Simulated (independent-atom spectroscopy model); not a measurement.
## X-ray reflectivity of SiO₂ / SrTiO₃

Calculated: specular X-ray reflectivity by Parratt recursion with Névot-Croce roughness and Henke factors; no beam divergence or background; θ is the grazing angle of incidence, not 2θ. Photon energy 6930.3 eV; layers from the top.

```tsv
layer	density (g/cm³)	thickness (nm)	roughness of its top (nm)
SiO₂	2.04	2.77	0.32
SrTiO₃	5.12	substrate	0.18
```

(θ (°), log₁₀ R): (0.100, -0.01), (0.150, -0.02), (0.200, -0.03), (0.250, -0.04), (0.300, -0.06), (0.350, -0.16), (0.400, -0.83), (0.450, -1.30), (0.500, -1.66), (0.550, -1.97), (0.600, -2.25), (0.650, -2.53), (0.700, -2.80), (0.750, -3.08), (0.800, -3.38), (0.850, -3.69), (0.900, -4.01), (0.950, -4.28), (1.000, -4.40), (1.050, -4.35), (1.100, -4.24), (1.150, -4.14), (1.200, -4.06), (1.250, -4.00), (1.300, -3.96), (1.350, -3.93), (1.400, -3.92), (1.450, -3.91), (1.500, -3.92), (1.550, -3.93), (1.600, -3.95), (1.650, -3.98), (1.700, -4.01), (1.750, -4.05), (1.800, -4.09), (1.850, -4.14), (1.900, -4.20), (1.950, -4.25), (2.000, -4.32), (2.050, -4.38)

The reflectivity stays below one half from 0.4° on. Away from its ends the grid shows 1 minimum deeper than 0.02 in log₁₀ R, and log₁₀ R is -4.4 at 2.05°.
